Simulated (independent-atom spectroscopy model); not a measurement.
Calculated for a thin film: kinematic factor at the mean atomic weight, Rutherford cross section in the laboratory frame with L'Ecuyer screening, area = atoms × cross section. Energy loss, isotope splitting and nuclear resonances are left out, resolution is ideal, and atoms about as light as the ion give no peak. Conditions: 3 MeV ⁷Li ions, scattering angle 120°.

Question: Which composition gives this spectrum?

| energy (keV) | relative intensity |
| --- | --- |
| 722 | 1.6 |
| 1642 | 4.5 |
| 2151 | 13.3 |
| 2573 | 100.0 |

In this model the signal per atom, relative to the largest, is 0.0162 for the peak at 722, 0.0891 for the peak at 1642, 0.267 for the peak at 2151, 1.00 for the peak at 2573.

A. Ba₂Cu₂Cl₂O
B. Ba₃Cu₂Cl₂O₄
C. Ba₂CuClO₂
D. Ba₂Cu₃Cl₂O₄

Answer: C. Assignments: 722 O, 1642 Cl, 2151 Cu, 2573 Ba. Intensity over signal per atom gives O 1.6/0.0162 ≈ 100, Cl 4.5/0.0891 ≈ 50, Cu 13.3/0.267 ≈ 50, Ba 100.0/1.00 ≈ 100, in the ratio 2 : 1 : 1 : 2.
